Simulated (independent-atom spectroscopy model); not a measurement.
**Angle-resolved photoemission from 6 nm C on Si**

Calculated: angle-resolved photoelectron peak ratio of a uniform film on a substrate, with effective attenuation lengths from TPP-2M inelastic mean free paths (nominal band gaps) corrected for elastic scattering by the single-scattering albedo, Dirac-Hartree-Slater cross sections, magic-angle geometry in the dipole approximation. Angles are from the surface normal. Film C (2.15 g/cm³) on Si (2.33 g/cm³), photon energy 1253.6 eV, peaks C 1s (film) and Si 2s (substrate).

Attenuation lengths: 2.41 nm for the film peak in the film, 2.68 nm for the substrate peak in the film and 2.33 nm in the substrate.

The ratio is R = R∞·[1 − exp(−d/(L_f cos θ))]/exp(−d/(L_s cos θ)), with L_f and L_s the first two lengths and R∞ = 2.569 the ratio of the bulk signals, which holds the third.

```csv
emission angle (°),film/substrate ratio
0,22.1
10,22.9
20,25.8
30,32.1
40,45.8
45,58.9
50,81.6
55,125
```
